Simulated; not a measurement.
NaCuO2:
```yaml
crystal:
  lattice:
    - [3.19397, 1.36458, 0.00000]
    - [-3.19397, 1.36458, 0.00000]
    - [-3.10713, 0.00000, 5.22241]
  atoms:
    - { symbol: Na, position: [0.00000, 0.00000, 0.50000] }
    - { symbol: Cu, position: [0.00000, 0.00000, 0.00000] }
    - { symbol: O, position: [0.56814, 0.43186, 0.22702] }
    - { symbol: O, position: [0.43186, 0.56814, 0.77298] }
```

Tensor components refer to the Cartesian frame of this cell.

Task: Give the high-frequency dielectric tensor and the Born effective charge tensors of the independent atoms from DFPT, r²SCAN in a plane-wave PAW code.

Result: 
ε∞:
```
 2.84   0.00  -0.19
 0.00   8.25   0.00
-0.19   0.00   3.97
```
Z* of atom 1 (Na), rows: field, columns: displacement, in e:
```
 1.06   0.00  -0.10
 0.00   0.97   0.00
-0.10   0.00   1.51
```
Z* of atom 2 (Cu), rows: field, columns: displacement, in e:
```
 0.88   0.00  -0.02
 0.00   4.36   0.00
-0.20   0.00   0.68
```
Z* of atom 3 (O), rows: field, columns: displacement, in e:
```
-0.97   0.00   0.06
 0.00  -2.66   0.00
 0.15   0.00  -1.10
```

Static charges for comparison (Bader): Na1 +0.88, Cu2 +1.26, O3 -1.07 e. Born charges measure polarisation by displacement and can exceed these by far.

Space group C2/m. The workflow started from a Materials Project entry (that database holds measured and hypothetical structures alike); the Crystallography Open Database files this formula in space group No. 12, but the cells were not matched. Whether it is the stable phase at ambient conditions was not checked. The r²SCAN relaxation kept the symmetry of its start; whether a distortion lowers the energy is not shown. No spin polarisation was allowed. No Hubbard U is applied.

Potentials: the later of the program's two PAW sets.
